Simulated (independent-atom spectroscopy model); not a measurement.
## X-ray reflectivity of SrTiO₃ / SiO₂

Simulated: specular X-ray reflectivity by Parratt recursion with Névot-Croce roughness and Henke factors; no beam divergence or background; θ is the grazing angle of incidence, not 2θ. Photon energy 8047.8 eV; layers from the top.

```
 layer  density (g/cm³)  thickness (nm)  roughness of its top (nm)
SrTiO₃             4.37            10.8                       0.58
  SiO₂              2.2       substrate                        0.9
```

(θ (°), log₁₀ R): (0.100, -0.01), (0.150, -0.02), (0.200, -0.04), (0.250, -0.21), (0.300, -0.45), (0.350, -0.80), (0.400, -1.28), (0.450, -1.92), (0.500, -2.52), (0.550, -2.45), (0.600, -2.33), (0.650, -2.37), (0.700, -2.52), (0.750, -2.79), (0.800, -3.16), (0.850, -3.53), (0.900, -3.61), (0.950, -3.51), (1.000, -3.46), (1.050, -3.51), (1.100, -3.66), (1.150, -3.88), (1.200, -4.15), (1.250, -4.37), (1.300, -4.43), (1.350, -4.40), (1.400, -4.39), (1.450, -4.46), (1.500, -4.59), (1.550, -4.76), (1.600, -4.96), (1.650, -5.11), (1.700, -5.19), (1.750, -5.22), (1.800, -5.26), (1.850, -5.34), (1.900, -5.45), (1.950, -5.60), (2.000, -5.75), (2.050, -5.87), (2.100, -5.97), (2.150, -6.04), (2.200, -6.11), (2.250, -6.21), (2.300, -6.32), (2.350, -6.44), (2.400, -6.57), (2.450, -6.69), (2.500, -6.79), (2.550, -6.89)

The reflectivity stays below one half from 0.3° on. Away from its ends the grid shows 3 minima deeper than 0.02 in log₁₀ R, and log₁₀ R is -6.9 at 2.55°.
